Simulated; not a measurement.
A starting guess for SiGe:

```
CELL_PARAMETERS angstrom
      3.92055     0.00000     0.00000
      0.00000     3.92055     0.00000
      0.00000     0.00000     5.54450
ATOMIC_POSITIONS crystal
  Si 0.75000 0.00000 0.87756
  Si 0.25000 0.00000 0.12244
  Ge 0.25000 0.50000 0.37244
  Ge 0.75000 0.50000 0.62756
```

**Question.** What pressure and largest force component does PBE in a plane-wave PAW code find here?

**Answer.** 2.5 GPa and 0.35 eV/Å.

**Question.** Cell and atoms are relaxed under the start's symmetry. What changes?

**Answer.** The volume grows by 3.1 % and the energy changes by -8 meV/atom; space group Pmma. Structure at the end of this first relaxation, on a coarse k-mesh:
```
CELL_PARAMETERS angstrom
      3.96230     0.00000     0.00000
      0.00000     3.96911     0.00000
      0.00000     0.00000     5.58756
ATOMIC_POSITIONS crystal
  Si 0.75000 0.00000 0.88097
  Si 0.25000 0.00000 0.11903
  Ge 0.25000 0.50000 0.36853
  Ge 0.75000 0.50000 0.63147
```

The start of the workflow was typed in or built on a structure type; neither database checked (COD, Materials Project) lists it. Its standing as an ambient phase is unchecked. The cell was relaxed with PBE under the symmetry of its start; its stability against distortions is not shown here.

Potentials: the earlier of the program's two PAW sets.
